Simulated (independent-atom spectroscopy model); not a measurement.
Simulated ion backscattering from a thin film (Rutherford cross sections with L'Ecuyer screening, mean atomic weights, no energy loss or resonances); ideal resolution, and atoms about as light as the ion give no peak. Conditions: 2 MeV ⁴He ions, scattering angle 160°.

Q: Which composition gives this spectrum?

| energy (keV) | relative intensity |
| --- | --- |
| 1687 | 40.0 |
| 1747 | 12.0 |
| 1856 | 100.0 |

In this model the signal per atom, relative to the largest, is 0.240 for the peak at 1687, 0.360 for the peak at 1747, 1.00 for the peak at 1856.

A. Zr₂InPb₃
B. Zr₁₀InPb₃
C. Zr₅InPb₃
D. Zr₃InPb

A: C. Assignments: 1687 Zr, 1747 In, 1856 Pb. Intensity over signal per atom gives Zr 40.0/0.240 ≈ 170, In 12.0/0.360 ≈ 33, Pb 100.0/1.00 ≈ 100, in the ratio 5 : 1 : 3.
